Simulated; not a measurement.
## Formation energy of CsCl-type RaIn

Level of theory: DFT, PBE, scalar-relativistic, no spin polarisation; plane waves to 600 eV with PAW datasets, 8×8×8 k-mesh, Gaussian smearing of 0.05 eV; PAW files: the program's generated set soft_2.

This is a trial structure made by placing the elements on a prototype's sites, so it needn't be the stable form.

The structure is cubic, space group Pm-3m (No. 221). The conventional cell has a = 4.397 Å, b = 4.397 Å, c = 4.397 Å, α = 90.00°, β = 90.00°, γ = 90.00°. Ra (site symmetry m-3m) has 8 In at 3.81 Å as nearest neighbours. In (site symmetry m-3m) has 8 Ra at 3.81 Å as nearest neighbours. (Neighbours are counted to 15 % beyond the shortest distance.)

The elements were computed in their standard states with the same datasets, cutoff and functional (metals past bismuth relaxed, though not below 94.5 % of their measured volumes, the rest of the way estimated from pressure and bulk modulus). Total energies depend on the potentials used, so only differences within one code and one set of settings carry meaning.

Energy of the relaxed cell (2 atoms, smearing extrapolated to zero): -20956.624 eV. Elements, in eV/atom: Ra -15358.192, In -5597.848.

**Question.** What is the formation energy?

**Answer.** [-20956.624 − (1 × -15358.192 + 1 × -5597.848)] / 2 = -0.29 eV/atom, or -28 kJ per mole of atoms.

The value is for 0 K, without zero-point energy. A negative value shows stability against the elements alone, not against other compounds or structures.

With 33 valence electrons in the calculation's cell and no magnetic order, the bands, two electrons each, can't all be full or empty: band theory demands a metal.

These numbers lack spin–orbit coupling.

Run times: 8 of the runs behind this (PBE single point; inputs of 2 atoms) took 4.8 to 29 s of wall time each (median 5.6 s), on 2 threads (processor not recorded). The program was a development build.
